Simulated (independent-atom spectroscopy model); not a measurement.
Model calculation of the refractive index n = 1 − δ + i β from Henke atomic scattering factors, independent atoms; the tables cover 30 eV to 30 keV.

The intended calculation: Tb₄Ga₁₂Ag, density 8.148 g/cm³, photon energy 5414.7 eV.

Question: This was typed. What does the program do?

```yaml
formula: TbGa12Ag4
density: 8.148   # g/cm3
photon_energy: 5414.7   # eV
```

Answer: It runs and returns δ = 4.942e-05, β = 4.736e-06. The atom counts were typed in reverse order, TbGa₁₂Ag₄ for Tb₄Ga₁₂Ag. The sound input gives δ = 4.763e-05 and β = 3.832e-06.
